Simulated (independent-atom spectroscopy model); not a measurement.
## X-ray reflectivity of Al₂O₃ / GaP / WS₂ / SiC

Model calculation of the specular X-ray reflectivity by Parratt recursion with Névot-Croce roughness and Henke factors; no beam divergence or background; θ is the grazing angle of incidence, not 2θ. Photon energy 17479.3 eV; layers from the top.

```tsv
layer	density (g/cm³)	thickness (nm)	roughness of its top (nm)
Al₂O₃	3.87	2.49	0.71
GaP	3.93	1.72	0.57
WS₂	6.65	5.99	0.25
SiC	3.21	substrate	0.51
```

(θ (°), log₁₀ R): (0.090, -0.02), (0.130, -0.18), (0.170, -0.63), (0.210, -1.40), (0.250, -2.78), (0.290, -2.73), (0.330, -2.65), (0.370, -3.09), (0.410, -3.84), (0.450, -3.37), (0.490, -3.16), (0.530, -3.25), (0.570, -3.59), (0.610, -4.22), (0.650, -5.52), (0.690, -5.60), (0.730, -5.38), (0.770, -5.32), (0.810, -4.97), (0.850, -4.77), (0.890, -4.77), (0.930, -4.96), (0.970, -5.32), (1.010, -5.75), (1.050, -5.85), (1.090, -5.73), (1.130, -5.69), (1.170, -5.72), (1.210, -5.82), (1.250, -5.97), (1.290, -6.17), (1.330, -6.38), (1.370, -6.50), (1.410, -6.48), (1.450, -6.44), (1.490, -6.44), (1.530, -6.50), (1.570, -6.61), (1.610, -6.75), (1.650, -6.89), (1.690, -6.99), (1.730, -7.06), (1.770, -7.09), (1.810, -7.13), (1.850, -7.19), (1.890, -7.27), (1.930, -7.36), (1.970, -7.46), (2.010, -7.55), (2.050, -7.63), (2.090, -7.69), (2.130, -7.76), (2.170, -7.83), (2.210, -7.90), (2.250, -7.99), (2.290, -8.07), (2.330, -8.15), (2.370, -8.23), (2.410, -8.31), (2.450, -8.39)

The reflectivity stays below one half from 0.17° on. Away from its ends the grid shows 5 minima deeper than 0.02 in log₁₀ R, and log₁₀ R is -8.4 at 2.45°.
